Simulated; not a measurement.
Data:

InAs:
```xyz
4
Lattice="4.3118 0.0000 0.0000 -2.1559 3.7341 0.0000 0.0000 0.0000 7.0764" Properties=species:S:1:pos:R:3 pbc="T T T"
In     2.1559     1.2447     7.0758
In     0.0000     2.4894     3.5376
As     2.1559     1.2447     4.4247
As     0.0000     2.4894     0.8865
```

This is the HSE06-relaxed structure.

Problem. All from DFT-HSE06 with PAW potentials, unless another level is named. Predict the Bader charges.

Solution. In +0.86, As -0.86 e.

Space group P6_3mc (wurtzite). The cell is a constructed one: a structure type filled with these elements; the Crystallography Open Database copy checked does not list it. It is not the phase usual at ambient conditions (space group No. 216). The cell was relaxed with HSE06 under the symmetry of its start; whether a distortion lowers the energy is not shown.

Potentials: the later of the program's two PAW sets.
